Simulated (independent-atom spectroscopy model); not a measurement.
Simulated: specular X-ray reflectivity by Parratt recursion with Névot-Croce roughness and Henke factors; no beam divergence or background; θ is the grazing angle of incidence, not 2θ. Photon energy 8047.8 eV (λ = 1.5406 Å).

Q: A film of Zr lies on Al₂O₃ (density 3.95 g/cm³, roughness 0.67 nm). What thickness, density and surface roughness give this curve?

(θ (°), log₁₀ R): (0.070, -0.01), (0.090, -0.01), (0.110, -0.02), (0.130, -0.02), (0.150, -0.03), (0.170, -0.03), (0.190, -0.04), (0.210, -0.04), (0.230, -0.05), (0.250, -0.06), (0.270, -0.08), (0.290, -0.11), (0.310, -0.18), (0.330, -0.50), (0.350, -0.74), (0.370, -0.93), (0.390, -1.27), (0.410, -1.24), (0.430, -1.32), (0.450, -1.62), (0.470, -1.74), (0.490, -1.66), (0.510, -1.73), (0.530, -1.98), (0.550, -2.14), (0.570, -2.06), (0.590, -2.04), (0.610, -2.19), (0.630, -2.41), (0.650, -2.45), (0.670, -2.36), (0.690, -2.37), (0.710, -2.53), (0.730, -2.73), (0.750, -2.73), (0.770, -2.64), (0.790, -2.65), (0.810, -2.81), (0.830, -2.98), (0.850, -2.98)

A: The curve was made with thickness 40.2 nm, density 5.54 g/cm³ and roughness 0.35 nm. In a fit the fringe spacing fixes the thickness, the fringe contrast, and the critical angle where the film's is the higher one, the density, and the decay at high angle the roughness.
